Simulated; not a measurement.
SiO2 (rutile, P4_2/mnm) at seven volumes, LDA (plane waves, PAW), shape and atoms relaxed at each. One row is withheld.

```json
[
 {"V (Å³/atom)": "6.968", "P (GPa)": "36.49", "gap on the k-mesh (eV)": "6.63"},
 {"V (Å³/atom)": "7.198", "P (GPa)": "22.21", "gap on the k-mesh (eV)": "6.58"},
 {"V (Å³/atom)": "7.428", "P (GPa)": "10.13", "gap on the k-mesh (eV)": "6.32"},
 {"V (Å³/atom)": "7.658", "P (GPa)": "-0.01", "gap on the k-mesh (eV)": "5.82"},
 {"V (Å³/atom)": "7.887", "P (GPa)": "-8.43", "gap on the k-mesh (eV)": "5.36"},
 {"V (Å³/atom)": "8.117", "P (GPa)": "-15.28", "gap on the k-mesh (eV)": "4.95"},
 {"V (Å³/atom)": "8.347", "P (GPa)": "?", "gap on the k-mesh (eV)": "?"}
]
```

Problem. Fit the shown pressures and predict the withheld one.

Solution. P = (3/2)B₀(x^(7/2) − x^(5/2))[1 + (3/4)(B′ − 4)(x − 1)] with x = (V₀/V)^(2/3). Least squares on the six rows gives V₀ = 7.659 Å³/atom, B₀ = 305 GPa, B′ = 4.97. At V = 8.347, x = 0.9443 and P = -21.20 GPa. The run itself gave -20.67 GPa.

Problem. Do the same for the gap.

Solution. A parabola in y = ln(V/V₀) gives E_g = 5.88 + (-13.8)y + (-57)y² eV; at y = 0.0860 that is 4.28 eV. The run gave 4.60 eV, so one parabola does not hold over the whole range; the edges may move to other bands or points.

This is a known high-pressure phase of the composition, computed here without temperature, under compression and under tension. The cells were relaxed with LDA under the symmetry of their start; phonons on a q-mesh, run only at the zero-pressure volume, show no instability there.

Potentials: the earlier of the program's two PAW sets. The files were generated under PBE; for other functionals the program regenerates the frozen cores, and for LDA and PBEsol the local potential too.
